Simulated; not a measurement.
Stress against strain in Sr

```xyz
1
Lattice="0.0000 3.0423 3.0423 3.0423 0.0000 3.0423 3.0423 3.0423 0.0000" Properties=species:S:1:pos:R:3 pbc="T T T"
Sr    0.0000    0.0000    0.0000
```

The cell is COD entry 9008484, as deposited and not checked against the literature; nothing was relaxed.

Level of theory: DFT, LDA, all-electron LAPW, scalar-relativistic.

The runs use a Γ-centred 10×10×10 k mesh, Fermi–Dirac smearing of 0.08 eV, basis error target 0.5 meV/atom, no spin polarisation.

The strain is applied along the Cartesian axes of the cell as listed (the other components stay zero). Fractional coordinates are held (clamped ions).

σ is the change of stress from the unstrained cell, whose pressure is -1.55 GPa (positive in compression); in σ tension is positive, so slopes are stress–strain coefficients at that pressure. In a metal the k mesh adds noise.

Only quantities that a quadratic follows smoothly over the whole series are listed; rougher ones are left out.

```csv
εzz,σzz (GPa),σxx (GPa)
-0.0200,-0.23,-0.14
0.0000,0.00,0.00
0.0100,0.11,0.06
0.0200,0.23,0.12
```

Question: Fit the series and read off the stiffness at zero strain.

Answer: Least-squares fits y = p0 + p1 x + p2 x² to the rows give σzz (GPa): p1 = 11.5, p2 = 4.5; σxx (GPa): p1 = 6.48, p2 = -23. So C11 = 11 GPa and C12 = 6 GPa, which gives B = (C11 + 2 C12)/3 = 8 GPa.

Question: One run, at εzz = -0.0100, is withheld. Predict its row.

Answer: The fits give -0.12, -0.07; the run gave -0.11, -0.07.

Run times: 5 timed runs behind this took 4.5 to 6.1 s of wall time each (median 5.3 s), on one thread of Intel Xeon Platinum 8488C (Sapphire Rapids). Launch command: `dft run input.yaml --threads 1 --pin off --max-ram 3072MiB --backend cpu --events-out ev --progress --plain --runs-dir out`. The hosts were shared, so the times are rough. The program was a development build.
